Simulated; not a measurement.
**Is this Si2Mo5 stable against decomposition?**

Theory: DFT PBE, scalar-relativistic, plane waves, PAW. All cells share a 420 eV cutoff and Γ-centred k meshes spaced about 0.3 Å⁻¹ or finer (0.25 for metals, 2π included). No spin polarisation.

Formation energies are uncorrected and refer to the elements' standard structures at the same level.

Temperature and zero-point effects are left out.

The competitors are the elements and 5 reference phases of this chemical system (from databases or known types: Si2Mo, Si2Mo3, Si3Mo5, SiMo, SiMo3), relaxed at the same level; other known phases may be missing.

The candidate was reached from: a cell proposed by chemical analogy.

```
CELL_PARAMETERS angstrom
2.49847 -4.20217 0.00000
2.49847 4.20217 0.00000
0.00000 0.00000 4.95675
ATOMIC_POSITIONS crystal
Si 0.00000 0.50000 0.00000
Si 0.50000 0.00000 0.00000
Mo 0.00000 0.00000 0.74325
Mo 0.00000 0.00000 0.25675
Mo 0.50000 0.50000 0.00000
Mo 0.32822 0.67178 0.50000
Mo 0.67178 0.32822 0.50000
```

Q: Into what would it decompose?

A: Its formation energy is -0.102 eV/atom. The lowest competing mixture at this composition is this:

```tsv
phase	space group	source	share of atoms	ΔE_f (eV/atom)
SiMo3	Pm-3n (No. 223)	Materials Project	0.7143	-0.317
Si3Mo5	I4/mcm (No. 140)	COD	0.2857	-0.398
```

The mixture lies at -0.340 eV/atom, and the candidate lies 0.24 eV/atom above it. The candidate matches no cell in the subsets of the Crystallography Open Database and the Materials Project at hand. The margin is far too high for a likely synthesis. It holds Si–Si chains (shortest 2.50 Å).
